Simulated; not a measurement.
InGaSbAs:
```cif
data_AsGaInSb
_chemical_formula_sum 'In1 As1 Ga1 Sb1'
_space_group_name_H-M_alt 'Pmm2'
_space_group_IT_number 25
_space_group_name_Hall 'P 2 -2'
_cell_length_a 4.28371
_cell_length_b 4.32031
_cell_length_c 6.12921
_cell_angle_alpha 90.000
_cell_angle_beta 90.000
_cell_angle_gamma 90.000
loop_
_atom_site_label
_atom_site_type_symbol
_atom_site_symmetry_multiplicity
_atom_site_Wyckoff_symbol
_atom_site_fract_x
_atom_site_fract_y
_atom_site_fract_z
_atom_site_occupancy
In1 In 1 a 0.00000 0.00000 0.98248 1
As1 As 1 b 0.00000 0.50000 0.73366 1
Ga1 Ga 1 d 0.50000 0.50000 0.51646 1
Sb1 Sb 1 c 0.50000 0.00000 0.27036 1
```

Relaxed at zero pressure with the unnamed program at the PBEsol level (PAW).

Task: The volume is raised by 3 % and shape and atoms relax at that volume. What pressure results, and how do the axes share the change?

Result: -1.5 GPa; a 1.0 %, b 1.0 %, c 1.0 %; the energy rises by 4 meV/atom.

Task: Give the new structure.

Result: 
Space group Pmm2 (No. 25); a = 4.328 Å, b = 4.362 Å, c = 6.189 Å, α = 90.00°, β = 90.00°, γ = 90.00°

| atom | site | symmetry | x | y | z |
|---|---|---|---|---|---|
| In | 1a | mm2 | 0.0000 | 0.0000 | 0.9828 |
| As | 1b | mm2 | 0.0000 | 0.5000 | 0.7340 |
| Ga | 1d | mm2 | 0.5000 | 0.5000 | 0.5162 |
| Sb | 1c | mm2 | 0.5000 | 0.0000 | 0.2699 |

The phase is kept; no other phase was compared at this pressure.

The start of the workflow was typed in or built on a structure type; neither database checked (COD, Materials Project) lists it. Whether it is the stable phase at ambient conditions was not checked. Symmetry was held in the PBEsol relaxation; its stability against distortions is not shown here. Spin–orbit coupling is left out wherever it is not named.

Potentials: the earlier of the program's two PAW sets. The files were generated under PBE; for other functionals the program regenerates the frozen cores, and for LDA and PBEsol the local potential too.
